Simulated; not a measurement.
Relaxed TiS₂ (CdI2 type):

```yaml
crystal:
  lattice:
    - [3.36059, 0.00000, 0.00000]
    - [-1.68029, 2.91036, 0.00000]
    - [0.00000, 0.00000, 5.52244]
  atoms:
    - { symbol: Ti, position: [0.00000, 0.00000, 0.00000] }
    - { symbol: S, position: [0.33333, 0.66667, 0.25857] }
    - { symbol: S, position: [0.66667, 0.33333, 0.74143] }
```

In this cell atom 2 (S, nearest neighbour Ti at 2.409 Å; its periodic images, 3.4 Å or more away, move with it) is moved by s towards the nearest neighbour, unit vector (0.000, -0.805, -0.593); all other atoms and the cell stay fixed.

Method: PBE-D3(BJ) (plane waves to 420 eV, PAW, scalar-relativistic). k mesh 13×13×7 (Γ-centred), Fermi-Dirac smearing 0.05 eV. Energies are smeared free energies. Left out: 1 of 11 points, with atoms too close for the PAW data. With partly filled bands, energies and forces of such displacements shift with the k mesh and the smearing. At this level the bands of TiS2 touch or barely overlap. TiS2 is run without spin polarisation. TiS2 was relaxed with its symmetry unable to fall. ΔE is measured from the undisplaced structure. The last digit holds for this mesh only.

| s (Å) | ΔE (meV/cell) |
|---|---|
| -0.480 | 464.5 |
| -0.384 | 316.9 |
| -0.288 | 193.1 |
| -0.192 | 94.4 |
| -0.096 | 26.2 |
| 0.000 | 0.0 |
| 0.096 | withheld |
| 0.192 | 155.0 |
| 0.288 | 405.6 |
| 0.384 | 845.7 |

**Question.** Fit a polynomial form (powers 2, 3, 4) to the given rows and predict ΔE at s = 0.096.

**Answer.** Least squares on the 9 given rows: ΔE = (3289)·s² + (4667)·s³ + (4247)·s⁴, in meV/cell with s in Å; root-mean-square residual 3.85 meV/cell. At 0.096 the fit gives 34.8 meV/cell; the calculation gives 34.0 meV/cell, so the interpolation is off by 0.8 (+2.4 %). The quadratic term alone would give 30.3 meV/cell.

(A displaced cell: forces are minus the slopes of the energy, force constants its curvatures, and phonons follow from these.)
